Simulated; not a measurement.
A distorted cell of hypothetical PdGe (rock salt):

```
CELL_PARAMETERS angstrom
      0.00000     2.57000     2.57000
      2.57000     0.00000     2.57000
      2.57000     2.57000     0.00000
ATOMIC_POSITIONS crystal
  Ge 0.00000 0.00000 0.00000
  Pd 0.50000 0.50000 0.50000
```

The numbers are results of r2SCAN (plane waves to 500 eV, PAW, scalar-relativistic), not measurements. k mesh 16×16×16 (Γ-centred), Fermi-Dirac smearing 0.05 eV. E stands for the smeared free energy. Compression counts positive. PdGe is run without spin polarisation. PdGe was placed on the rocksalt prototype; in this space group it isn't among the measured cells at hand, so it is a hypothetical phase, unless it forms under other conditions; the measured ambient cells at hand have space group No. 62. PdGe was relaxed with its symmetry unable to fall.

### Question
Give the stress tensor in GPa and the pressure.

### Answer
```
    1.9      0.0      0.0
    0.0      1.9      0.0
    0.0      0.0      1.9
```
The pressure, a third of the trace, is 1.9 GPa.

### Question
It is the relaxed cell scaled evenly to V/V₀ = 0.985, atoms relaxed where free. What is its energy relative to the relaxed cell?

### Answer
2 meV/atom.

(A scan under strain: stresses follow from slopes of the energy per volume, elastic moduli from its curvatures.)
